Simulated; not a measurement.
SiC:
```xyz
2
Lattice="0.0000 2.1745 2.1745 2.1745 0.0000 2.1745 2.1745 2.1745 0.0000" Properties=species:S:1:pos:R:3 pbc="T T T"
C      3.2618     3.2618     3.2618
Si     0.0000     0.0000     0.0000
```

Relaxed with HSE06. Special points in fractions of this cell's reciprocal vectors: Γ (0.000, 0.000, 0.000); X (0.500, 0.000, 0.500); U (0.625, 0.250, 0.625); K (0.375, 0.375, 0.750); L (0.500, 0.500, 0.500); W (0.500, 0.250, 0.750).

Q: List the band energies nearest the valence-band maximum at these points for HSE06 in a plane-wave PAW code.

A: In eV from the valence-band maximum; about four levels below and three above (degenerate sets whole), none deeper than 8.9 eV; … stands for higher levels left out; points with the same levels are listed once.

| k | below | above |
|---|---|---|
| Γ | 0.00 0.00 0.00 | 7.59 … |
| X | -8.55 -3.50 -3.50 | 2.22 5.39 … |
| U | -7.96 -6.05 -2.85 | 4.10 9.11 … |
| L | -1.16 -1.16 | 6.69 … |
| W | -7.68 -5.47 -5.07 | 6.34 10.96 … |

Space group F-43m (zinc blende). The HSE06 relaxation kept the symmetry of its start. The hybrid was solved on a coarse mesh, the path and, where they were found, the r²SCAN edge points; its band edges are the extreme levels among these.

Potentials: the later of the program's two PAW sets.
